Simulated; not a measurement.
With plane-wave PAW PBE, Ga2O3 in the monoclinic phase (Cc; Pearson symbol mS20) relaxes to a = 10.068 Å, b = 5.748 Å, c = 5.952 Å, β = 122.3°. Ga on 4a has 4 nearest neighbours from 1.80 Å (tetrahedral); Ga on 4a has 4 nearest neighbours from 1.80 Å (tetrahedral); O on 4a has 3 nearest neighbours from 1.89 Å (trigonal planar); O on 4a has 3 nearest neighbours from 1.88 Å (trigonal planar). Against the elements it lies at -1.73 eV/atom, with no fitted shifts.

It is gapped at this level: 2.05 eV (direct). The valence maximum lies at Γ and the conduction minimum at Γ. Electrons at the band edge weigh 0.29, 0.32, 0.36 mₑ (principal values).

The start of the workflow was typed in or built on a structure type; neither database checked (COD, Materials Project) lists it. It is not the phase usual at ambient conditions (space group No. 12, 167). The PBE relaxation kept the symmetry of its start; its stability against distortions is not shown here. The volume moved by 16 % from the start of the relaxation. The references are the lowest solids computed at this level, not always the standard phases (solids in place of the gases). Scalar-relativistic: spin–orbit coupling is off unless named, which matters more the heavier the elements.

Potentials: the earlier of the program's two PAW sets.
